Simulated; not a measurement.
BAs (zinc blende, F-43m) at seven volumes, plane-wave PAW PBEsol, scaled uniformly. One row is withheld.

| V (Å³/atom) | P (GPa) | gap on the k-mesh (eV) |
|---|---|---|
| 12.328 | 16.02 | 0.98 |
| 12.735 | 9.84 | 1.02 |
| 13.141 | 4.54 | 1.05 |
| 13.547 | -0.01 | 1.08 |
| 13.954 | -3.91 | 1.11 |
| 14.360 | ? | ? |
| 14.767 | -10.13 | 1.16 |

Problem. Fit the shown pressures and predict the withheld one.

Solution. Third-order Birch–Murnaghan: P = (3/2)B₀(x^(7/2) − x^(5/2))[1 + (3/4)(B′ − 4)(x − 1)] with x = (V₀/V)^(2/3). Least squares on the six rows gives V₀ = 13.547 Å³/atom, B₀ = 140.1 GPa, B′ = 4.09. At V = 14.360, x = 0.9619 and P = -7.25 GPa. The run itself gave -7.26 GPa.

Problem. Do the same for the gap.

Solution. A parabola in y = ln(V/V₀) gives E_g = 1.08 + (1.0)y + (-1)y² eV; at y = 0.0583 that is 1.14 eV. The run gave 1.14 eV.

The cell was relaxed with PBEsol under the symmetry of its start. Spin–orbit coupling is left out wherever it is not named.

Potentials: the earlier of the program's two PAW sets. The files were generated under PBE; for other functionals the program regenerates the frozen cores, and for LDA and PBEsol the local potential too.
